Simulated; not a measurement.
# One relaxed cell of ZnAgF$_{3}$ at several levels

A database entry relaxed whole under r2SCAN at zero pressure (Pm-3m, No. 221):

```xyz
5
Lattice="3.9858 0.0000 0.0000 0.0000 3.9858 0.0000 0.0000 0.0000 3.9858" Properties=species:S:1:pos:R:3 pbc="T T T"
Zn    1.9929    1.9929    1.9929
Ag    0.0000    0.0000    0.0000
F     1.9929    1.9929    0.0000
F     0.0000    1.9929    1.9929
F     1.9929    0.0000    1.9929
```

Its volume is 12.66 Å³ an atom, +7.6 % against the entry's 11.77, which is old or was flagged in a check.

Single points on this cell with plane-wave PAW DFT (r2SCAN 500 eV, hybrids 420 eV; fermi-dirac occupations of width 0.020 eV; no moments): r2SCAN on a 8×8×8 Γ-centred mesh; HSE06 on a 6×6×6 Γ-centred mesh; PBE0 on a 6×6×6 Γ-centred mesh.

What does each level give for gap and charges?

The runs give:

```
 level  gap (eV), or kind  pressure (GPa)  Bader charge of Zn (e)  Bader charge of Ag (e)  Bader charge of F (e)
r2SCAN               2.04             0.0                   +1.53                   +0.82                  -0.78
 HSE06               3.80             3.0                   +1.54                   +0.85                  -0.79
  PBE0               4.55             2.6                   +1.54                   +0.85                  -0.79
```

Under r2SCAN the gap is 2.04 eV, over mesh and band path. HSE06 moves it by +1.77 eV and PBE0 by +2.51 eV; PBE0 keeps its exact exchange at long range, which widens the gap over HSE06's by 0.74 eV on their common mesh.

Caveats: the relaxation kept the start's symmetry; HSE06 is read on its mesh and at the zone's corners, PBE0 on its mesh alone; the relaxed cell lies far from the entry, by an error of the functional or of the entry; hybrid pressures are good to a few tenths of a GPa; pressure is positive in compression.

Cost: 4 timed runs behind this (inputs of 5 atoms) needed 26 s to 3.9 min of wall time each, on 2 threads of Arm Neoverse V1. Launch command: `dft run input.yaml --threads 2 --pin off --max-ram 5632MiB --backend cpu --events-out ev --progress --plain --runs-dir out`. The hosts were shared, and the program was a development build.
